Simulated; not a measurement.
TaAs₄Ge₂:
```xyz
7
Lattice="3.7656 0.0000 0.0000 -1.8828 3.2611 0.0000 0.0000 0.0000 47.0000" Properties=species:S:1:pos:R:3 pbc="T T F"
As     0.0000     2.1741    18.4114
Ge     1.8828     1.0870    19.5541
As     1.8828     1.0870    22.0073
Ta     0.0000     0.0000    23.5000
As     1.8828     1.0870    24.9927
Ge     1.8828     1.0870    27.4459
As     0.0000     2.1741    28.5886
```
Free-standing layer in the xy plane with vacuum along z and no interaction between images.

Relaxed with PBE. Special points in fractions of this cell's reciprocal vectors: Γ (0.000, 0.000, 0.000); M (0.500, 0.000, 0.000); K (0.333, 0.333, 0.000).

Problem. List the band energies nearest the Fermi level at these points for PBE (plane waves, PAW).

Solution. In eV from the Fermi level; about four levels below and three above (degenerate sets whole), none deeper than 8.9 eV; points with the same levels are listed once.

| k | below | above |
|---|---|---|
| Γ | -0.58 -0.58 -0.41 -0.41 | 0.38 1.36 1.51 |
| M | -1.78 -1.15 -0.68 -0.40 | 1.05 1.39 2.00 |
| K | -2.72 -1.66 -1.61 -1.60 | 0.72 1.00 1.19 |

Space group P-6m2 (MA2Z4 (prismatic core, outer Z over the empty site)-type). The layer was typed in or built on a layer type; whether it exists free-standing was not checked. The cell was relaxed with PBE under the symmetry of its start; its stability against distortions is not shown here. The workflow began spin-polarised and lost its moments. The cell computed holds one magnetic atom, so no antiferromagnetic order was within reach. Scalar-relativistic: spin–orbit coupling is off unless named, which matters more the heavier the elements.

Potentials: the later of the program's two PAW sets.
